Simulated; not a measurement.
**LaF2 and its competing phases**

The calculation used DFT PBE, scalar-relativistic, plane waves, PAW. Settings: cutoff 420 eV, Γ-centred meshes spaced at most about 0.3 Å⁻¹, and about 0.25 Å⁻¹ or finer for metals (2π included), Gaussian smearing. No spin polarisation.

Energies over the elements count from the elements' standard structures at the same level (F₂ as a molecule), with no fitted energy shifts.

All energies are static (0 K, no zero-point motion). In LaF2 P4/mmm an odd number of electrons in the primitive cell allows no gap without spin; a larger cell or a magnetic state could open one. A magnetic state wasn't ruled out in cells without spin, among them LaF2 P4/mmm.

The competitors are the elements and 2 reference phases of this chemical system (from databases or known types: LaF2, LaF3), relaxed at the same level; other known phases may be missing.

The candidate was reached from: random cell.

```yaml
crystal:
  lattice:
    - [4.65550, 0.00000, 0.00000]
    - [0.00000, 4.65550, 0.00000]
    - [0.00000, 0.00000, 4.14243]
  atoms:
    - { symbol: La, position: [0.00000, 0.00000, 0.50000] }
    - { symbol: F, position: [0.00000, 0.50000, 0.50000] }
    - { symbol: F, position: [0.50000, 0.00000, 0.50000] }
```

Problem. Into what would it decompose?

Solution. Its formation energy is -3.412 eV/atom. The lowest competing mixture at this composition is this:

| phase | space group | source | share of atoms | ΔE_f (eV/atom) |
| --- | --- | --- | --- | --- |
| La | - | element | 0.1111 | 0.000 |
| LaF3 | P-3c1 (No. 165) | Materials Project | 0.8889 | -4.139 |

The mixture lies at -3.679 eV/atom, and the candidate lies 0.27 eV/atom above it. The candidate matches no cell in the subsets of the Crystallography Open Database and the Materials Project at hand. A phase this far over the hull is unlikely to be made.
